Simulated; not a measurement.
TePd (Cmcm), relaxed with PBE (plane waves, PAW): a = 3.856 Å, b = 10.618 Å, c = 4.095 Å, α = β = γ = 90.00°.

```
Quantity        Value
--------------  -----
ΔH_f (eV/atom)  -0.25
```

### Question
The same phase is relaxed and computed with PBEsol in the same code. What are the cell and these values now?

### Answer
a = 3.7914 Å, b = 10.3985 Å, c = 4.0396 Å, α = β = γ = 90.00°.

- ΔH_f (eV/atom) = -0.29

Typed or built starts, not in the databases checked: TePd, Cmcm (Te on 4c, Pd on 4c). All cells were relaxed under the symmetry of their starts (and spin orders); stability against distortions was not tested throughout. Named crystals with no word on spin ran without spin polarisation. Spin–orbit coupling is left out wherever it is not named.

Potentials: the earlier of the program's two PAW sets. The files were generated under PBE; for other functionals the program regenerates the frozen cores, and for LDA and PBEsol the local potential too.

The program is a plane-wave DFT code.

Formation energies count from the lowest solids of the elements computed at the same level, not from gases.
